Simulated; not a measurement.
Co3O4:
```
Co3O4
1.0
    0.00000     3.98761     3.98761
    3.98761     0.00000     3.98761
    3.98761     3.98761     0.00000
Co O
6 8
Cartesian
  6.97832   4.98452   4.98452
  6.97832   6.97832   6.97832
  4.98452   4.98452   6.97832
  4.98452   6.97832   4.98452
  1.99381   1.99381   1.99381
  3.98761   3.98761   3.98761
  2.89210   2.89210   5.08313
  3.08932   0.89829   3.08932
  5.08313   2.89210   2.89210
  0.89829   0.89829   0.89829
  2.89210   5.08313   2.89210
  3.08932   3.08932   0.89829
  5.08313   5.08313   5.08313
  0.89829   3.08932   3.08932
```
The run is spin-polarised; directions of the spins, atom by atom: 0 0 0 0 ↓ ↑ 0 0 0 0 0 0 0 0.

Relaxed with PBEsol. Special points in fractions of this cell's reciprocal vectors: Γ (0.000, 0.000, 0.000); X (0.500, 0.000, 0.500); U (0.625, 0.250, 0.625); K (0.375, 0.375, 0.750); L (0.500, 0.500, 0.500); W (0.500, 0.250, 0.750).

Q: List the band energies nearest the valence-band maximum at these points for plane-wave PAW PBEsol.

A: In eV from the valence-band maximum; about four levels below and three above (degenerate sets whole), none deeper than 8.9 eV; points with the same levels are listed once.

| k | below | above |
|---|---|---|
| Γ ↑ | -0.54 -0.54 -0.54 -0.49 -0.49 | 0.83 0.83 0.83 |
| X ↑ | -0.36 -0.26 -0.26 0.00 | 0.20 0.50 0.50 |
| U ↑ | -0.41 -0.31 -0.21 -0.05 | 0.35 0.56 0.63 |
| L ↑ | -0.61 -0.61 -0.42 -0.16 -0.16 | 0.61 0.61 0.94 |
| W ↑ | -0.40 -0.40 -0.12 -0.05 | 0.31 0.54 0.72 |

Space group Fd-3m. The workflow started from a Materials Project entry (that database holds measured and hypothetical structures alike); the Crystallography Open Database files this formula in space group No. 227, but the cells were not matched. Its standing as an ambient phase is unchecked. The cell was relaxed with PBEsol under the symmetry of its start, as lowered by the spin order; whether a distortion lowers the energy is not shown. Spin order of the final state: antiferromagnetic, chosen from 2 collinear starts compared on coarse meshes (ties went to the first, and starts can fall back to one state), not a proven ground state. No Hubbard U is applied. Point labels and valley counts follow the cell and symmetry of the run, lower than the named group.

Potentials: the later of the program's two PAW sets.
